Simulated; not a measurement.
A starting guess for Ga$_{3}$Mo:

```xyz
4
Lattice="-1.8589 1.8589 4.1405 1.8589 -1.8589 4.1405 1.8589 1.8589 -4.1405" Properties=species:S:1:pos:R:3 pbc="T T T"
Ga     0.0000     0.0000     4.1405
Ga     0.0000     1.8589     2.0702
Ga     1.8589     0.0000     2.0702
Mo     0.0000     0.0000     0.0000
```

### Question
What pressure does PBE (plane waves, PAW) find here?

### Answer
11.7 GPa.

### Question
Cell and atoms are relaxed under the start's symmetry. What changes?

### Answer
The volume grows by 7.8 % and the energy changes by -38 meV/atom; space group I4/mmm. Structure at the end of this first relaxation, on a 12×12×12 k-mesh:
```xyz
4
Lattice="-1.8982 1.8982 4.2793 1.8982 -1.8982 4.2793 1.8982 1.8982 -4.2793" Properties=species:S:1:pos:R:3 pbc="T T T"
Ga     0.0000     0.0000     4.2793
Ga     0.0000     1.8982     2.1397
Ga     1.8982     0.0000     2.1397
Mo     0.0000     0.0000     0.0000
```

A made-up cell: these elements were put on the sites of a structure type; neither database checked (COD, Materials Project) lists it. Its standing as an ambient phase is unchecked. The PBE relaxation kept the symmetry of its start; whether a distortion lowers the energy is not shown. The run is not spin-polarised.

Potentials: the earlier of the program's two PAW sets.
